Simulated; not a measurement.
An input:

Input:
```yaml
crystal:
  lattice:
    - [3.3516587152, 0.0, 0.0]
    - [-1.6758293576, 2.9026215922, 0.0]
    - [0.0, 0.0, 5.4601197871]
  atoms:
    - { symbol: Zr, position: [0.0, 0.0, 0.7656292119] }
    - { symbol: Zr, position: [0.3333333333, 0.6666666667, 0.2347270781] }
    - { symbol: H, position: [0.0, 0.0, 0.3879305236] }
    - { symbol: C, position: [0.6666666667, 0.3333333333, 0.9957131865] }
kpoints:
  mp_grid: { grid: [14, 14, 8] }
hamiltonian:
  xc: r2scan
  pseudopotentials: { kind: paw }
scf:
  occupations: { method: gaussian, width: 0.05 }
relax:
  f_tol: 0.01
  max_steps: 60
  cell: { stress_tol: 0.015 }
output: { eigenvalues: true }
```

**Question.** How many symmetry operations and irreducible k-points will the run report?

**Answer.** 6 operations, 168 of 1568 k-points.

**Question.** With a cutoff of 500 eV, how many plane waves at Γ?

**Answer.** 1327.

It took very roughly 3.0 core-minutes on shared server cores.

Space group P3m1. The first step of the workflow began from a Materials Project structure, measured or hypothetical; the Crystallography Open Database copy checked does not list it. Its standing as an ambient phase is unchecked. The r²SCAN relaxation kept the symmetry of its start; its stability against distortions is not shown here. No spin polarisation was allowed.

Potentials: the later of the program's two PAW sets.

The program is a plane-wave DFT code.
